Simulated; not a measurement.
# Relaxation: ScCl

input.yaml:

```yaml
crystal:
  lattice:
    - [3.520135, 0.0, 0.0]
    - [-1.760067, 3.04853, 0.0]
    - [-1.760067, 1.016177, 9.024165]
  atoms:
    - { symbol: Cl, position: [0.3914, 0.6086, 0.1742] }
    - { symbol: Cl, position: [0.6086, 0.3914, 0.8258] }
    - { symbol: Sc, position: [0.2137, 0.7863, 0.6411] }
    - { symbol: Sc, position: [0.7863, 0.2137, 0.3589] }
  symmetry: { tolerance: 0.0003 }
kpoints:
  mp_grid: { grid: [7, 7, 7], shift: [0, 0, 0] }
magnetization:
  spin_polarized: false
scf:
  occupations: { method: fermi_dirac }
  lower_state_search: "off"
hamiltonian:
  pseudopotentials: { kind: paw }
  xc: pbe
basis:
  ecutwfc: 420
  fft_grid_basis: typed
relax:
  max_steps: 60
  cell: { p_target: 5.0 }
output:
  forces: true
  stress: true
  eigenvalues: true
  bader: true
  populations: true
  elf: true
  write_potential: true
  volumetric_format: npy
  dos:
    e_range: [-12, 8]
    de: 0.05
    projected: { site_lists: { Cl: [Cl], Sc: [Sc] } }
  write_density: true
checkpoint:
  read: saved_state
```

Run with:

```bash
dft run input.yaml --threads 2 --pin off --max-ram 2560MiB --backend cpu --events-out ev --progress --plain --runs-dir out
```

Origin of the cell: a database entry, scaled a little.

The smearing width isn't typed, so it takes its default of 0.1 eV.

The saved state is a converged single point of the same cell.

Steps («new basis» is an SCF on plane waves selected anew at the same cell):

| step | ΔH (meV/atom) | max force component (eV/Å) | P (GPa) | volume (Å³) | SCF iterations | step was |
| --- | --- | --- | --- | --- | --- | --- |
| 1 | 0.0 | 0.421 | -1.09 | 96.84 | 5 | accepted |
| 2 | -20.4 | 1.166 | 7.88 | 83.45 | 9 | accepted |
| 3 | -39.8 | 0.444 | 5.88 | 82.40 | 8 | accepted |
| 4 | -53.5 | 0.037 | 4.51 | 86.35 | 8 | accepted |
| 5 | -53.9 | 0.013 | 5.04 | 85.53 | 7 | accepted |
| 6 | -53.9 | 0.002 | 4.99 | 85.52 | 5 | accepted |
| 7 | -53.7 | 0.002 | 4.99 | 85.52 | 6 | new basis |

Step 1, with forces in eV/Å:

```xyz
4
Lattice="3.520 0.000 0.000 -1.760 3.049 0.000 -1.760 1.016 9.024" Properties=species:S:1:pos:R:3:forces:R:3 pbc="T T T" step=1
Cl    0.000    2.032    1.572    0.000    0.000    0.421
Cl    0.000    2.032    7.452    0.000    0.000   -0.421
Sc   -1.760    3.049    5.785    0.000    0.000    0.311
Sc    1.760    1.016    3.239    0.000    0.000   -0.311
```

Step 2, with forces in eV/Å:

```xyz
4
Lattice="3.349 0.000 0.000 -1.674 2.900 0.000 -1.674 0.967 8.593" Properties=species:S:1:pos:R:3:forces:R:3 pbc="T T T" step=2
Cl    0.000    1.933    1.487    0.000    0.000   -0.094
Cl    0.000    1.933    7.106    0.000    0.000    0.094
Sc   -1.674    2.900    5.447    0.000    0.000    1.166
Sc    1.674    0.967    3.146    0.000    0.000   -1.166
```

Step 3, with forces in eV/Å:

```xyz
4
Lattice="3.352 0.000 0.000 -1.676 2.903 0.000 -1.676 0.968 8.470" Properties=species:S:1:pos:R:3:forces:R:3 pbc="T T T" step=3
Cl    0.000    1.935    1.284    0.000    0.000    0.444
Cl    0.000    1.935    7.185    0.000    0.000   -0.444
Sc   -1.676    2.903    5.515    0.000    0.000   -0.111
Sc    1.676    0.968    2.955    0.000    0.000    0.111
```

Step 4, with forces in eV/Å:

```xyz
4
Lattice="3.407 0.000 0.000 -1.703 2.951 0.000 -1.703 0.984 8.590" Properties=species:S:1:pos:R:3:forces:R:3 pbc="T T T" step=4
Cl    0.000    1.967    1.416    0.000    0.000   -0.011
Cl    0.000    1.967    7.174    0.000    0.000    0.011
Sc   -1.703    2.951    5.549    0.000    0.000   -0.037
Sc    1.703    0.984    3.041    0.000    0.000    0.037
```

Step 7, with forces in eV/Å:

```xyz
4
Lattice="3.396 0.000 0.000 -1.698 2.941 0.000 -1.698 0.980 8.561" Properties=species:S:1:pos:R:3:forces:R:3 pbc="T T T" step=7
Cl    0.000    1.961    1.402    0.000    0.000    0.002
Cl    0.000    1.961    7.159    0.000    0.000   -0.002
Sc   -1.698    2.941    5.530    0.000    0.000   -0.001
Sc    1.698    0.980    3.031    0.000    0.000    0.001
```

```yaml
Enthalpy_lowered_by: 53.7 meV/atom
Volume_change: -11.69 %
Final_pressure: 4.99 GPa
Relaxation_steps_listed: 7
```


The run took 31 s on 2 threads of Arm Neoverse V2 (shared host), peak memory 0.42 GiB, from a saved density.
